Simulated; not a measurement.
Here is the system:

Hf2O:
```yaml
crystal:
  lattice:
    - [3.16634, 0.00000, 0.00000]
    - [-1.58317, 2.74213, 0.00000]
    - [0.00000, 0.00000, 10.91468]
  atoms:
    - { symbol: Hf, position: [0.66667, 0.33333, 0.88982] }
    - { symbol: Hf, position: [0.33333, 0.66667, 0.11018] }
    - { symbol: Hf, position: [0.33333, 0.66667, 0.38982] }
    - { symbol: Hf, position: [0.66667, 0.33333, 0.61018] }
    - { symbol: O, position: [0.00000, 0.00000, 0.75000] }
    - { symbol: O, position: [0.00000, 0.00000, 0.25000] }
```

This is the PBE-relaxed structure.

**Question.** All from DFT-PBE with PAW potentials, unless another level is named. Estimate the electronic character.

**Answer.** metallic (no gap).

**Question.** Give the formation energy from the elements (no fitted shifts).

**Answer.** -1.53 eV/atom.

**Question.** Next, the density of states at the Fermi level?

**Answer.** 0.36 states/eV per atom (mean over ±0.08 eV).

Space group P6_3/mmc. The start of the workflow was typed in or built on a structure type; neither database checked (COD, Materials Project) lists it. Whether it is the stable phase at ambient conditions was not checked. The PBE relaxation kept the symmetry of its start; whether a distortion lowers the energy is not shown. The run is not spin-polarised. The references are the lowest solids computed at this level, not always the standard phases (solids in place of the gases). Spin–orbit coupling is left out wherever it is not named.

Potentials: the earlier of the program's two PAW sets.
